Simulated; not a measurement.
Nb2F2N:
```yaml
crystal:
  lattice:
    - [2.97190, 0.00000, 0.00000]
    - [-1.48595, 2.57374, 0.00000]
    - [0.00000, 0.00000, 38.00000]
  atoms:
    - { symbol: F, position: [0.00000, 0.00000, 0.42613] }
    - { symbol: Nb, position: [0.66667, 0.33333, 0.46460] }
    - { symbol: N, position: [0.00000, 0.00000, 0.50000] }
    - { symbol: Nb, position: [0.33333, 0.66667, 0.53540] }
    - { symbol: F, position: [0.00000, 0.00000, 0.57387] }
```
The layer is periodic in x and y and isolated along z.

Relaxed with PBE.

All from plane-wave PAW PBE, unless another level is named. Give the electronic character.

metallic.

Next, the work function?

4.34 eV.

What about the gap with spin–orbit coupling?

none.

Space group P-3m1 (M2XT2 MXene (hcp sites)-type). The layer was typed in or built on a layer type; whether it exists free-standing was not checked. The cell was relaxed with PBE under the symmetry of its start; whether a distortion lowers the energy is not shown. The workflow began spin-polarised and lost its moments. Spin–orbit coupling is left out wherever it is not named.

Potentials: the later of the program's two PAW sets.
